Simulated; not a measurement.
Cd₄InO and its competing phases

The calculation used an electronic-structure code, DFT PBE, scalar-relativistic, plane waves, PAW. Settings: cutoff 420 eV, Γ-centred meshes spaced at most about 0.3 Å⁻¹, and about 0.25 Å⁻¹ or finer for metals (2π included), Gaussian smearing. No spin polarisation.

The zero of energy is the elements' standard structures at the same level (O₂ as a molecule); no fitted shifts are applied.

Temperature and zero-point effects are left out.

The competitors are the elements and 8 reference phases of this chemical system (from databases or known types: Cd3In, CdIn, CdIn2O4, CdIn3, CdO, CdO2, In2O3, InO2), relaxed at the same level; other known phases may be missing.

The candidate was reached from: TiCrB4 type (P6/mmm).

```yaml
crystal:
  lattice:
    - [5.33194, 0.00000, 0.00000]
    - [-2.66597, 4.61760, 0.00000]
    - [0.00000, 0.00000, 5.44545]
  atoms:
    - { symbol: Cd, position: [0.33333, 0.66667, 0.75531] }
    - { symbol: Cd, position: [0.33333, 0.66667, 0.24469] }
    - { symbol: Cd, position: [0.66667, 0.33333, 0.75531] }
    - { symbol: Cd, position: [0.66667, 0.33333, 0.24469] }
    - { symbol: In, position: [0.00000, 0.00000, 0.50000] }
    - { symbol: O, position: [0.00000, 0.00000, 0.00000] }
```

The lowest competing mixture at this composition:

| phase | space group | source | share of atoms | ΔE_f (eV/atom) |
| --- | --- | --- | --- | --- |
| Cd | - | element | 0.6667 | -0.0060 |
| In | - | element | 0.0556 | -0.0017 |
| In2O3 | Ia-3 (No. 206) | Materials Project | 0.2778 | -1.556 |

The lowest database cells of Cd (-0.0060) and In (-0.0017) lie slightly below the reference, hence the non-zero entries.

**Question.** What are the hull's energy here, the candidate's formation energy and its margin?

**Answer.** The hull lies at -0.436 eV/atom, the weighted sum of the last column. The candidate has 0.169 eV/atom, which is 0.60 eV/atom above it (0.61 eV/atom from unrounded values). The candidate matches no cell in the subsets of the Crystallography Open Database and the Materials Project at hand. A phase this far over the hull is unlikely to be made.
